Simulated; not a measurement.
RbI:
```yaml
crystal:
  lattice:
    - [0.00000, 3.74405, 3.74405]
    - [3.74405, 0.00000, 3.74405]
    - [3.74405, 3.74405, 0.00000]
  atoms:
    - { symbol: Rb, position: [0.00000, 0.00000, 0.00000] }
    - { symbol: I, position: [0.50000, 0.50000, 0.50000] }
```

Plane-wave PAW PBE gives a gap of 3.78 eV without spin–orbit coupling, maximum at Γ, minimum at Γ.

Task: What happens when spin–orbit coupling is switched on?

Result: The gap shrinks by 0.32 eV, to 3.46 eV; maximum at Γ, minimum at Γ.

Task: How large is the spin–orbit splitting of the valence top at Γ?

Result: The fourfold level lies 1.00 eV above the split-off pair.

Task: Give the electron effective mass with spin–orbit coupling.

Result: 0.34 mₑ (isotropic).

Task: Give the hole effective mass with spin–orbit coupling, band 1 of 2 at the edge.

Result: 3.4 along [100], 2.5 along [110], 2.3 along [111] (mₑ).

Task: Give the hole effective mass with spin–orbit coupling, band 2 of 2 at the edge.

Result: 0.64 along [100], 0.69 along [110], 0.71 along [111] (mₑ).

Space group Fm-3m (rock salt). The PBE relaxation kept the symmetry of its start; phonons on a q-mesh show no instability.

Potentials: the later of the program's two PAW sets.
